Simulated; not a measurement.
The relaxed structure here is a generated cell of Mo: the first start was made by placing the elements on the sites of a structure type, and the end was not matched to a known phase here, so it may be hypothetical. Known forms of Mo include space group No. 229.

A relaxed structure of Mo. Space group Pm-3m (No. 221), simple cubic type. Method: r2SCAN (plane waves to 500 eV, PAW, scalar-relativistic).

Space group Pm-3m (No. 221); a = 2.586 Å, b = 2.586 Å, c = 2.586 Å, α = 90.00°, β = 90.00°, γ = 90.00°

| atom | site | symmetry | x | y | z |
|---|---|---|---|---|---|
| Mo | 1a | m-3m | 0.0000 | 0.0000 | 0.0000 |

- Volume per atom = 17.30 Å³
- Band gap = zero (metallic)
- Density of states at the Fermi level = about 1.2 states/eV/atom (0.05 eV Fermi–Dirac broadening, 18×18×18 k-mesh)
- Shortest distances = Mo–Mo 2.59 Å
- k-mesh = 18×18×18

Band energies at high-symmetry points (eV from the Fermi level; labels of this space group; no spin-orbit coupling), from −5 eV up to 3.8 eV:

```json
[
 {"point": "Γ", "energies": "-4.60 -4.60"},
 {"point": "X", "energies": "-3.73 -3.65 -0.03 0.74 0.74"},
 {"point": "M", "energies": "-2.50 1.43 1.43"},
 {"point": "R", "energies": "-3.96 -3.96 -3.96"}
]
```

No spin polarisation in the result.

The run could not lose the symmetry of its start: the end is stationary, and may be a saddle point rather than a minimum.
